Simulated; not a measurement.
Crystals of one structure type (wurtzite) and one family of elements, relaxed and computed with an electronic-structure code at the r²SCAN level (PAW).

```json
[
 {"crystal": "BN", "V (Å³/atom)": "5.90", "gap (eV)": "5.75"},
 {"crystal": "AlN", "V (Å³/atom)": "10.40", "gap (eV)": "4.88"},
 {"crystal": "GaN", "V (Å³/atom)": "11.37", "gap (eV)": "2.35"},
 {"crystal": "BAs", "V (Å³/atom)": "13.67", "gap (eV)": "1.33"},
 {"crystal": "GaAs", "V (Å³/atom)": "22.74", "gap (eV)": "?"},
 {"crystal": "InP", "V (Å³/atom)": "25.76", "gap (eV)": "1.10"},
 {"crystal": "InAs", "V (Å³/atom)": "28.49", "gap (eV)": "0.14"}
]
```

### Question
Fit a straight line to E_g against V and predict the withheld value.

### Answer
Least squares on the 6 shown rows: E_g = -0.209 × V + (5.921), with a scatter of 1.09. For GaAs this gives 1.17. The run itself gave 0.97, within the scatter.

Not the usual ambient phase: BN, wurtzite; BAs, wurtzite; GaAs, wurtzite; InP, wurtzite; InAs, wurtzite. All cells were relaxed under the symmetry of their starts (and spin orders); stability against distortions was not tested throughout. Scalar-relativistic: spin–orbit coupling is off unless named, which matters more the heavier the elements.

Potentials: the later of the program's two PAW sets.
